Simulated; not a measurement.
An input:

Input:
```yaml
crystal:
  lattice:
    - [5.3077567833, 0.0, 0.0]
    - [0.0, 5.3077567833, 0.0]
    - [0.0, 0.0, 5.3077567833]
  atoms:
    - { symbol: Nb, position: [0.0, 0.75, 0.5] }
    - { symbol: Nb, position: [0.0, 0.25, 0.5] }
    - { symbol: Nb, position: [0.75, 0.5, 0.0] }
    - { symbol: Nb, position: [0.25, 0.5, 0.0] }
    - { symbol: Nb, position: [0.5, 0.0, 0.75] }
    - { symbol: Nb, position: [0.5, 0.0, 0.25] }
    - { symbol: In, position: [0.0, 0.0, 0.0] }
    - { symbol: In, position: [0.5, 0.5, 0.5] }
kpoints:
  mp_grid: { grid: [8, 8, 8] }
  band_path:
    path:
      - [[0.0, 0.0, 0.0], [0.0, 0.5, 0.0], [0.5, 0.5, 0.0], [0.0, 0.0, 0.0], [0.5, 0.5, 0.5], [0.0, 0.5, 0.0]]  # Γ-X-M-Γ-R-X
      - [[0.5, 0.5, 0.5], [0.5, 0.5, 0.0]]  # R-M
    npoints: 18
hamiltonian:
  xc: r2scan
  pseudopotentials: { paw: { folder: ./paw }, kind: paw }
scf:
  n_extra_bands: 16
  convergence: { dr2_threshold: 0.0000000001 }
  occupations: { method: gaussian, width: 0.1 }
checkpoint: { write: metal.run }
output:
  forces: true
  stress: true
  eigenvalues: true
  cutoff_correction: 700 eV
  dos:
    e_range: [-15.0, 12.0]
    de: 0.05
    nscf_kmesh: { grid: [12, 12, 12] }
    projected: { site_lists: { cell: [In, Nb] } }
```

### Question
How many symmetry operations and irreducible k-points will the run report?

### Answer
48 operations, 35 of 512 k-points.

### Question
With a cutoff of 500 eV, how many plane waves at Γ?

### Answer
3791.

It took very roughly 2.1 core-minutes on shared server cores.

Space group Pm-3n (A15 (Cr3Si type)). The workflow started from a Materials Project entry (that database holds measured and hypothetical structures alike); the Crystallography Open Database files this formula in space group No. 223, but the cells were not matched. Whether it is the stable phase at ambient conditions was not checked. Symmetry was held in the r²SCAN relaxation; its stability against distortions is not shown here. No spin polarisation was allowed.

Potentials: the earlier of the program's two PAW sets. The files were generated under PBE; for other functionals the program regenerates the frozen cores, and for LDA and PBEsol the local potential too.

The program is a plane-wave DFT code.
